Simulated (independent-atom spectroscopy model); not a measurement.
## Neutron scattering length density of ZrSi₂

Material: ZrSi₂, density 4.883 g/cm³ (from a cell in the Crystallography Open Database). Computed from tabulated neutron scattering lengths and cross sections; absorption goes as the wavelength, and magnetic scattering is left out.

Input settings:

```yaml
task: "neutron"
elements: ["Zr", "Si"]
counts: [1, 2]
density: 4.883   # g/cm^3
wavelength: 0.5   # A
hydrogen: "none present"
```

Wavelength 0.5 Å.

```
Scattering length density                                : 3.08 × 10⁻⁶ Å⁻²
Critical q                                               : 0.0125 Å⁻¹
Absorption coefficient                                   : 0.00292 cm⁻¹
Incoherent coefficient                                   : 0.000559 cm⁻¹
N × coherent cross section (no crystal structure)        : 0.215 cm⁻¹
1/e length, absorption and incoherent                    : 2870 mm
X-ray scattering length density at Cu Kα (rₑNΣf₁, Henke) : 38.4 × 10⁻⁶ Å⁻²
```
